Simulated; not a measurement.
# Frozen-phonon scan for LiTaO3 (LiNbO3 type, space group R3c)

Relaxed LiTaO3 (LiNbO3 type, space group R3c):

```yaml
crystal:
  lattice:
    - [2.59549, 1.49851, 4.63811]
    - [-2.59549, 1.49851, 4.63811]
    - [0.00000, -2.99701, 4.63811]
  atoms:
    - { symbol: Li, position: [0.70591, 0.70591, 0.70591] }
    - { symbol: Li, position: [0.20591, 0.20591, 0.20591] }
    - { symbol: Ta, position: [0.98792, 0.98792, 0.98792] }
    - { symbol: Ta, position: [0.48792, 0.48792, 0.48792] }
    - { symbol: O, position: [0.62570, 0.86899, 0.26119] }
    - { symbol: O, position: [0.86899, 0.26119, 0.62570] }
    - { symbol: O, position: [0.26119, 0.62570, 0.86899] }
    - { symbol: O, position: [0.76119, 0.36899, 0.12570] }
    - { symbol: O, position: [0.36899, 0.12570, 0.76119] }
    - { symbol: O, position: [0.12570, 0.76119, 0.36899] }
```

The atoms are displaced by Q × the pattern below (from a DFPT mode at Γ, largest move 1; Q in Å), at fixed cell. It is one choice among 2 degenerate patterns.

```tsv
atom	x	y	z
Li1	-0.190	-0.081	0.000
Li2	0.190	-0.081	0.000
Ta3	-0.007	-0.036	0.000
Ta4	0.007	-0.036	0.000
O5	0.399	0.646	0.651
O6	-0.463	0.147	-0.303
O7	0.400	-0.350	-0.348
O8	0.463	0.147	-0.303
O9	-0.399	0.646	0.651
O10	-0.400	-0.350	-0.348
```

Calculation: PBE (plane waves to 420 eV, PAW, scalar-relativistic). k mesh 8×8×8 (Γ-centred), Fermi-Dirac smearing 0.05 eV. The energy includes the smearing's −TS. Stress and pressure are positive under compression. Left out: 3 of 13 points, with atoms too close for the PAW data. LiTaO3 is run without spin polarisation. LiTaO3 was relaxed with its symmetry unable to fall. Spin-orbit coupling is left out, though Ta is heavy. The PAW data are the program's earlier set. The zero of ΔE is the undisplaced structure.

```tsv
Q (Å)	ΔE (meV/cell)	P (GPa)	−dE/dQ from forces (eV/Å)
-0.280	2613	14.9	19.941
-0.233	1779	10.4	15.902
-0.187	1122	6.7	12.288
-0.140	627	3.8	9.004
-0.093	278	1.7	5.944
-0.047	70	0.4	2.989
0.000	0	0.0	0.000
0.047	73	0.4	-3.173
0.093	302	1.8	-6.698
0.140	707	4.1	-10.762
```

Key numbers:

- Energy at Q = 0.140 Å = 707 meV/cell
- Space group of the distorted cell = Cc (No. 9), lowered from R3c
- Symmetry of the curve = not even: the positive side lies higher at ±0.140 Å
- Shape of the curve = a single well with its minimum at or next to zero displacement
- Harmonic wavenumber from the curvature (finite differences) = 561 cm⁻¹
- Wavenumber by perturbation theory (DFPT, on another k mesh) = 561 cm⁻¹

(A displaced cell: forces are minus the slopes of the energy, force constants its curvatures, and phonons follow from these.)
